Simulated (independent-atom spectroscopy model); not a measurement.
Microprobe k-ratios of Tl₄O₃

Material: Tl₄O₃, density 10.141 g/cm³ (from a DFT-relaxed cell). Simulated microprobe data: single-scattering Monte Carlo (8000 tracks, Dirac elastic cross sections, Joy-Luo stopping), k-ratios against notional pure-element standards, absorption on the way out, no fluorescence or Coster-Kronig feeding. H to Be give no line. Absorption of lines under 1 keV comes from tables that are poor there, so their k-ratios are uncertain by tens of per cent; lines near an edge of the matrix are ill-defined too.

Beam 20 keV at normal incidence, take-off angle 40°.

```
 line  mass share (%)  k-ratio  k / mass fraction  escaping fraction  mean depth (nm)
Tl Mα            94.5    0.931               0.99               0.69              280
 O Kα             5.5   0.0167               0.30               0.11              310
```

Run: 0.56 s of CPU time on 1 thread of Intel(R) Xeon(R) Processor @ 2.60GHz (shared host), peak memory 0.87 GiB. The time includes the standards where they had not yet been cached.
